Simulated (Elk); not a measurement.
## Magneto-optics of Co (P63/mmc)

```
Co
1.0
     2.50740    0.00000    0.00000
    -1.25370    2.17147    0.00000
     0.00000    0.00000    4.06990
Co
2
Direct
  0.33333 0.66667 0.25000
  0.66667 0.33333 0.75000
```

The source of the geometry is a structure as deposited in COD; atoms and cell stay fixed.

Settings: LDA, 13×13×7 k mesh, Fermi–Dirac smearing of 0.08 eV. Elk is version 11.2.3 with local patches, all-electron APW+lo. Site moments are integrated in spheres about the atoms. Seed fields start moments on Co1↑, Co2↑.

Spin–orbit coupling is on, with moments along z. The ground state is converged again, to looser thresholds, on a 20×20×11 mesh, where the moments are read and the optical conductivity of independent particles is summed with a Lorentzian width of 0.4 eV and a Drude term of the same width. θ + iε = −σxy/(σxx √(1 + 4πiσxx/ω)) for light along z, polarised along x, and the spin magnetisation along +z, which has the majority spins' angular momentum along −z.

```tsv
ħω (eV)	rotation θ (°)	ellipticity ε (°)	Re σxx (10¹⁵ s⁻¹)	ω Im σxy (10³⁰ s⁻²)
0.40	-0.037	+0.090	8.69	+0.036
0.70	-0.124	+0.151	6.96	+0.104
1.00	-0.213	+0.105	7.30	+0.228
1.30	-0.236	+0.047	7.80	+0.390
1.60	-0.228	+0.002	7.89	+0.502
1.90	-0.207	-0.017	7.60	+0.527
2.20	-0.197	-0.016	6.73	+0.489
2.49	-0.200	-0.017	5.93	+0.458
2.79	-0.203	-0.018	5.40	+0.438
3.09	-0.221	-0.024	4.99	+0.453
3.39	-0.225	-0.041	4.54	+0.424
3.69	-0.231	-0.045	4.04	+0.388
3.99	-0.260	-0.052	3.59	+0.385
4.29	-0.286	-0.098	3.26	+0.354
4.59	-0.293	-0.137	3.10	+0.331
4.89	-0.315	-0.211	3.17	+0.365
5.19	-0.278	-0.321	3.36	+0.357
5.49	-0.152	-0.423	3.49	+0.216
5.79	+0.045	-0.392	3.74	-0.044
6.09	+0.130	-0.246	3.98	-0.251
6.39	+0.112	-0.137	3.75	-0.266
6.68	+0.069	-0.092	3.25	-0.173
6.98	+0.060	-0.078	2.86	-0.140
```

Problem. What spin and orbital moments go with this spectrum?

Solution. Site moments (μB): Co1 1.64, Co2 1.64. Cell moment 3.17 μB. Orbital moments in the spheres (μB, signed like the spin moments): Co1 +0.075, Co2 +0.075.

Elk makes no search for lower states. An unnamed-code run of the same cell ends with similar spin moments, but no second code checked the orbital moments or the optical spectrum, which moves with the basis, the empty states and the mesh. These are results for the start and cell typed.

Cost: the Elk run behind this (2 atoms in its input) took 5.6 min (wall time) on 2 threads of Arm Neoverse V1. The command was `OMP_NUM_THREADS=2 elk`. The host was shared, so the time is rough.
